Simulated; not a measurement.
**Lu2Pt: reading a single point**

```yaml
crystal:
  lattice:
    - [0.00000, 3.36423, 3.36423]
    - [3.36423, 0.00000, 3.36423]
    - [3.36423, 3.36423, 0.00000]
  atoms:
    - { symbol: Pt, position: [0.00000, 0.00000, 0.00000] }
    - { symbol: Lu, position: [0.25000, 0.25000, 0.25000] }
    - { symbol: Lu, position: [0.75000, 0.75000, 0.75000] }
```

Method: PBE, no spin polarisation; PAW, plane waves to 420 eV, 7×7×7 Γ-centred mesh, methfessel-paxton occupations (width 0.0168 eV), atoms fixed.

**Stress.** The pressure is 0.9 GPa (compression positive), so with the atoms held at these fractions the cell would first expand.
**Charges.** Bader charges in e: Lu +1.36, Pt -2.73. In the mean Lu gives up most and Pt takes most.
**Contacts.** Pt–Lu at 2.91 Å: least valence density 0.27 e/Å³ and ELF 0.18 there. Lu–Lu at 3.36 Å: least valence density 0.11 e/Å³ and ELF 0.14 there. These are pseudo-fields; inside the PAW spheres they differ from the all-electron ones.
**Formation energy.** -0.88 eV an atom against the elements' usual phases (free molecules for gases, crystals otherwise, with no correction for O₂ or N₂), so it is bound against them; other compounds may still compete. Relaxing would lower it.
**Electronic structure.** It is a metal, with about 2.6 states/eV a cell as the mean within 0.25 eV of the Fermi level, mostly Lu d (75 %).

Origin: a known structure type with other elements, at an estimated volume, so it need not be a known compound.

The run behind this (3 atoms in its input) took 26 s (wall time) on one thread (processor not recorded). The program was a development build.
